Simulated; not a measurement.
Consider the following.

CdSiP₂:
```yaml
crystal:
  lattice:
    - [-2.84668, 2.84668, 5.24332]
    - [2.84668, -2.84668, 5.24332]
    - [2.84668, 2.84668, -5.24332]
  atoms:
    - { symbol: Cd, position: [0.75000, 0.25000, 0.50000] }
    - { symbol: Cd, position: [0.00000, 0.00000, 0.00000] }
    - { symbol: Si, position: [0.25000, 0.75000, 0.50000] }
    - { symbol: Si, position: [0.50000, 0.50000, 0.00000] }
    - { symbol: P, position: [0.17156, 0.12500, 0.54656] }
    - { symbol: P, position: [0.57844, 0.62500, 0.45344] }
    - { symbol: P, position: [0.37500, 0.82844, 0.95344] }
    - { symbol: P, position: [0.87500, 0.42156, 0.04656] }
```

This is the HSE06-relaxed structure.

All from the unnamed program at the HSE06 level (PAW), unless another level is named. Estimate the Bader charges.

Cd +0.66, Si +2.12, P -1.39 e.

Space group I-42d (chalcopyrite). The cell was relaxed with HSE06 under the symmetry of its start.

Potentials: the later of the program's two PAW sets.
